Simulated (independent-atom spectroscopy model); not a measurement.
Simulated for a thin foil from relativistic binary-encounter-Bethe cross sections with tabulated yields, Coster-Kronig feeding and branching; no absorption or detector response. Only a fixed set of main lines is modelled (Kα, Kβ; from Sc Lℓ, Lη, Lα, Lβ1-4,6,15, Lγ1-3; from Gd Mα and Mβ, which are rough), and Siegbahn partners within 80 eV are merged at their weighted mean. Lines under 0.5 % are left out. Conditions: 100 keV beam, spectrum up to 40 keV.

Question: Every element of the compound shows at least one peak. Which elements are present, and in what ratio?

```
energy (keV)  relative intensity
       0.277                12.7
       0.615                 7.6
       0.628                 2.0
       0.705                71.5
       0.718                20.4
       0.792                 4.1
       2.016                 3.8
       2.120                 1.1
       2.293               100.0
       2.395                35.9
       2.458                0.65
       2.467                 7.9
       2.518                 3.4
       2.623                 1.2
       2.831                 1.2
       6.400                86.3
       7.058                11.6
      17.374                11.7
      17.479                22.4
      19.601                 5.7
      19.965                0.87
```

In this model the signal per atom, relative to the largest, is 0.380 for the peak at 0.277, 0.863 for the peak at 6.400, 1.00 for the peak at 2.293.

Answer: Fe₃Mo₃C. Assignments: 0.277 C Kα1,2, 0.615 Fe Lℓ, 0.628 Fe Lη, 0.705 Fe Lα1,2, 0.718 Fe Lβ1, 0.792 Fe Lβ3,4, 2.016 Mo Lℓ, 2.120 Mo Lη, 2.293 Mo Lα1,2, 2.395 Mo Lβ1, 2.458 Mo Lβ6, 2.467 Mo Lβ3,4, 2.518 Mo Lβ2,15, 2.623 Mo Lγ1, 2.831 Mo Lγ2,3, 6.400 Fe Kα1,2, 7.058 Fe Kβ1,3, 17.374 Mo Kα2, 17.479 Mo Kα1, 19.601 Mo Kβ1,3, 19.965 Mo Kβ2. Intensity over signal per atom gives C 12.7/0.380 ≈ 33, Fe 86.3/0.863 ≈ 100, Mo 100.0/1.00 ≈ 100, in the ratio 1 : 3 : 3.
